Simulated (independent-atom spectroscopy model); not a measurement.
**X-ray reflectivity of Cu / GaAs**

Model calculation of the specular X-ray reflectivity by Parratt recursion with Névot-Croce roughness and Henke factors; no beam divergence or background; θ is the grazing angle of incidence, not 2θ. Photon energy 17479.3 eV; layers from the top.

```csv
layer,density (g/cm³),thickness (nm),roughness of its top (nm)
Cu,8.12,10.2,0.53
GaAs,5.32,substrate,0.87
```

```
θ (°)  log₁₀ R
 0.09    -0.02
 0.13    -0.04
 0.17    -0.21
 0.21    -0.69
 0.25    -1.66
 0.29    -2.06
 0.33    -1.99
 0.37    -2.27
 0.41    -2.80
 0.45    -3.12
 0.49    -3.05
 0.53    -3.14
 0.57    -3.44
 0.61    -3.81
 0.65    -3.93
 0.69    -3.95
 0.73    -4.09
 0.77    -4.35
 0.81    -4.59
 0.85    -4.70
 0.89    -4.80
 0.93    -4.96
 0.97    -5.17
 1.01    -5.36
 1.05    -5.50
 1.09    -5.64
 1.13    -5.81
 1.17    -6.00
 1.21    -6.18
 1.25    -6.34
 1.29    -6.50
 1.33    -6.68
 1.37    -6.86
 1.41    -7.05
 1.45    -7.23
 1.49    -7.41
 1.53    -7.60
 1.57    -7.79
 1.61    -7.98
 1.65    -8.17
 1.69    -8.37
 1.73    -8.57
 1.77    -8.77
 1.81    -8.98
```

The reflectivity stays below one half from 0.21° on. Away from its ends the grid shows 2 minima deeper than 0.02 in log₁₀ R, and log₁₀ R is -9.0 at 1.81°.
